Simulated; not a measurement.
RbBr (CsCl type, Pm-3m), PBE (plane waves, PAW), all energies at zero smearing, with the estimated change up to a 700 eV cutoff added, with one set of potentials and settings (totals compare only within such a set). Cell of 2 atoms (1 Rb, 1 Br): -6053.961 eV.

```tsv
element	reference phase	E (eV/atom)
Rb	Cmcm, 2 atoms in the cell	-3267.3525
Br	Cmce, 4 atoms in the cell	-2783.1821
```

Formation energy per atom, worked out: (-6053.961 − 1×(-3267.3525) − 1×(-2783.1821))/2 = -1.713 eV/atom (-165 kJ per mol of atoms), at 0 K, without zero-point energy or fitted corrections.

The first step of the workflow began from a Materials Project structure, measured or hypothetical; the Crystallography Open Database copy checked does not list it. COD files the formula under space group No. 225, so this cell is another polymorph or a model. Its standing as an ambient phase is unchecked. The cell was relaxed with PBE under the symmetry of its start; whether a distortion lowers the energy is not shown. The references are the lowest solids computed at this level, not always the standard phases.

Potentials: the later of the program's two PAW sets.
